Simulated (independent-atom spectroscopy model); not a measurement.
## X-ray reflectivity of Nb₂O₅ / Zr / HfN / CeO₂ / SiO₂

Model calculation of the specular X-ray reflectivity by Parratt recursion with Névot-Croce roughness and Henke factors; no beam divergence or background; θ is the grazing angle of incidence, not 2θ. Photon energy 17479.3 eV; layers from the top.

| layer | density (g/cm³) | thickness (nm) | roughness of its top (nm) |
| --- | --- | --- | --- |
| Nb₂O₅ | 4.01 | 1.89 | 0.63 |
| Zr | 6.23 | 27.3 | 0.63 |
| HfN | 12.38 | 1.66 | 0.55 |
| CeO₂ | 6.53 | 2.79 | 0.55 |
| SiO₂ | 2.2 | substrate | 0.42 |

(θ (°), log₁₀ R): (0.060, -0.01), (0.070, -0.01), (0.080, -0.01), (0.090, -0.01), (0.100, -0.01), (0.110, -0.01), (0.120, -0.02), (0.130, -0.02), (0.140, -0.04), (0.150, -0.09), (0.160, -0.96), (0.170, -0.48), (0.180, -0.50), (0.190, -1.14), (0.200, -1.36), (0.210, -0.87), (0.220, -0.88), (0.230, -1.22), (0.240, -1.87), (0.250, -1.63), (0.260, -1.34), (0.270, -1.34), (0.280, -1.57), (0.290, -2.06), (0.300, -2.30), (0.310, -1.97), (0.320, -1.83), (0.330, -1.90), (0.340, -2.18), (0.350, -2.67), (0.360, -2.87), (0.370, -2.56), (0.380, -2.42), (0.390, -2.47), (0.400, -2.69), (0.410, -3.10), (0.420, -3.53), (0.430, -3.31), (0.440, -3.04), (0.450, -2.94), (0.460, -3.00), (0.470, -3.18), (0.480, -3.47), (0.490, -3.57), (0.500, -3.34), (0.510, -3.15), (0.520, -3.09), (0.530, -3.15), (0.540, -3.31), (0.550, -3.42)

The reflectivity stays below one half from 0.16° on. Away from its ends the grid shows 7 minima deeper than 0.02 in log₁₀ R, and log₁₀ R is -3.4 at 0.55°.
